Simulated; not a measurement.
A starting guess for Re:

```xyz
1
Lattice="-1.5432 1.5432 1.5432 1.5432 -1.5432 1.5432 1.5432 1.5432 -1.5432" Properties=species:S:1:pos:R:3 pbc="T T T"
Re     0.0000     0.0000     0.0000
```

### Question
What pressure does DFT-r²SCAN with PAW potentials find here?

### Answer
3.9 GPa.

### Question
Cell and atoms are relaxed under the start's symmetry. What changes?

### Answer
The volume grows by 1.0 % and the energy changes by -2 meV/atom; space group Im-3m. Structure at the end of this first relaxation, on a 15×15×15 k-mesh:
```xyz
1
Lattice="-1.5483 1.5483 1.5483 1.5483 -1.5483 1.5483 1.5483 1.5483 -1.5483" Properties=species:S:1:pos:R:3 pbc="T T T"
Re     0.0000     0.0000     0.0000
```

The start of the workflow was typed in or built on a structure type; the Crystallography Open Database copy checked does not list it. It is not the phase usual at ambient conditions (space group No. 194). The cell was relaxed with r²SCAN under the symmetry of its start; its stability against distortions is not shown here. The run is not spin-polarised. Scalar-relativistic: spin–orbit coupling is off unless named, which matters more the heavier the elements.

Potentials: the earlier of the program's two PAW sets. The files were generated under PBE; for other functionals the program regenerates the frozen cores, and for LDA and PBEsol the local potential too.
